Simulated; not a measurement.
A relaxed structure of InP. Method: PBE (plane waves to 420 eV, PAW, scalar-relativistic).

```
CELL_PARAMETERS angstrom
      4.21185     0.00000     0.00000
     -2.10593     3.64757     0.00000
      0.00000     0.00000    20.66116
ATOMIC_POSITIONS crystal
  In 0.00000 0.00000 0.99981
  In 0.00000 0.00000 0.49981
  In 0.66667 0.33333 0.83300
  In 0.33333 0.66667 0.33300
  In 0.66667 0.33333 0.16651
  In 0.33333 0.66667 0.66651
  P  0.00000 0.00000 0.87457
  P  0.00000 0.00000 0.37457
  P  0.66667 0.33333 0.70815
  P  0.33333 0.66667 0.20815
  P  0.66667 0.33333 0.04166
  P  0.33333 0.66667 0.54166
```

Q: Determine the symmetry and give the standard cell with its independent sites.

A: Space group P6₃mc (No. 186); a = 4.212 Å, b = 4.212 Å, c = 20.661 Å, α = 90.00°, β = 90.00°, γ = 120.00°

| atom | site | symmetry | x | y | z |
|---|---|---|---|---|---|
| In | 2a | 3m. | 0.0000 | 0.0000 | 0.4998 |
| In | 2b | 3m. | 0.3333 | 0.6667 | 0.3330 |
| In | 2b | 3m. | 0.6667 | 0.3333 | 0.1665 |
| P | 2a | 3m. | 0.0000 | 0.0000 | 0.3746 |
| P | 2b | 3m. | 0.3333 | 0.6667 | 0.2081 |
| P | 2b | 3m. | 0.6667 | 0.3333 | 0.0417 |

This is the AFLOW prototype AB_hP12_186_a2b_a2b (B6, as in SiC).

Q: Give the shortest distances between elements (the closest pairs, up to four, under 3.6 Å).

A: In–P 2.58 Å.

* **Volume per atom**: 26.45 Å³

No spin polarisation in the result.

The run could not lose the symmetry of its start.

The first start was generated by placing the elements on the sites of a structure type. Materials Project lists a structure of InP in the same space group, P6₃mc (No. 186); the sites were not compared with it, nor with measured phases. Known forms of InP include space group No. 216.
